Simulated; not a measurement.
ZrTiB₄:
```cif
data_B4TiZr
_chemical_formula_sum 'Ti1 B4 Zr1'
_space_group_name_H-M_alt 'P 1'
_space_group_IT_number 1
_cell_length_a 3.09070
_cell_length_b 3.36755
_cell_length_c 5.35009
_cell_angle_alpha 90.000
_cell_angle_beta 90.000
_cell_angle_gamma 90.000
loop_
_space_group_symop_operation_xyz
  'x, y, z'
loop_
_atom_site_label
_atom_site_type_symbol
_atom_site_fract_x
_atom_site_fract_y
_atom_site_fract_z
_atom_site_occupancy
Ti1 Ti 0.00000 0.00000 0.00000 1
B1 B 0.50000 0.50000 0.16136 1
B2 B 0.00000 0.50000 0.32611 1
Zr1 Zr 0.50000 0.00000 0.50000 1
B3 B 0.00000 0.50000 0.67389 1
B4 B 0.50000 0.50000 0.83864 1
```

Relaxed with PBEsol.

Task: Decompose the optical modes at the zone centre into irreducible representations, and say which are infrared and Raman allowed.

Result: Point group mmm: Γ_opt = 2Ag + 3B1u + 2B2g + 3B2u + 2B3g + 3B3u. Infrared: B1u, B2u, B3u. Raman: Ag, B2g, B3g.

Task: Assign frequencies (DFPT, DFT-PBEsol with PAW potentials).

Result: B3u 266, B2u 278, B1u 332, B3u 476, B1u 485, B2u 487, B3g 509, B2g 510, B2u 550, B3g 572, Ag 689, B1u 762, B3u 798, B2g 851, Ag 908 cm⁻¹.

Subscripts of B labels follow the axes of the standard setting.

Space group Pmmm. The start of the workflow was typed in or built on a structure type; neither database checked (COD, Materials Project) lists it. Its standing as an ambient phase is unchecked. The PBEsol relaxation kept the symmetry of its start; whether a distortion lowers the energy is not shown. No spin polarisation was allowed. As this level gives no gap, phonon frequencies hold no LO–TO term and depend on the k-mesh and smearing (Fermi–Dirac, 0.1 eV here).

Potentials: the earlier of the program's two PAW sets. The files were generated under PBE; for other functionals the program regenerates the frozen cores, and for LDA and PBEsol the local potential too.
